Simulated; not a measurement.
MoW, first-principles data

MoW:
```yaml
crystal:
  lattice:
    - [3.16054, 0.00000, 0.00000]
    - [0.00000, 3.16054, 0.00000]
    - [0.00000, 0.00000, 3.16054]
  atoms:
    - { symbol: Mo, position: [0.00000, 0.00000, 0.00000] }
    - { symbol: W, position: [0.50000, 0.50000, 0.50000] }
```

Space group Pm-3m (No. 221), CsCl type; conventional cell a = 3.1605 Å, b = 3.1605 Å, c = 3.1605 Å, α = 90.00°, β = 90.00°, γ = 90.00°.

Method: DFT-r²SCAN with PAW potentials. Structure relaxed to zero pressure with the same functional. Other levels are named where they apply.

### Cell and energy

- Volume per atom: 15.79 Å³
- Density: 14.72 g/cm³
- Formation energy from the elements (no fitted shifts): -0.013 eV/atom

### Electronic structure

- Electronic character: metallic (no gap)
- Density of states at the Fermi level: 0.47 states/eV per atom (mean over ±0.08 eV)
- Gap with spin–orbit coupling: none (metallic)

### Mechanics

- Bulk modulus (Birch–Murnaghan fit) = 295 GPa
- Pressure derivative B′ = 3.9
- Elastic constants (relaxed ions, GPa) = C11 = 526, C12 = 180, C44 = 128
- Mechanical stability = stable (all eigenvalues of C positive)
- Hill bulk and shear moduli = 295 and 144 GPa
- Young's modulus = 372 GPa
- Poisson's ratio = 0.29
- Debye temperature from the elastic constants = 415 K

### Charges

- Bader charges = Mo +0.06, W -0.06 e

The start of the workflow was typed in or built on a structure type; neither database checked (COD, Materials Project) lists it. Whether it is the stable phase at ambient conditions was not checked. The r²SCAN relaxation kept the symmetry of its start; whether a distortion lowers the energy is not shown. The run is not spin-polarised. As this level gives no gap, shear constants depend on the k-mesh and smearing (Fermi–Dirac, 0.1 eV here). The references are the lowest solids computed at this level, not always the standard phases. Spin–orbit coupling is left out wherever it is not named.

Potentials: the earlier of the program's two PAW sets. The files were generated under PBE; for other functionals the program regenerates the frozen cores, and for LDA and PBEsol the local potential too.
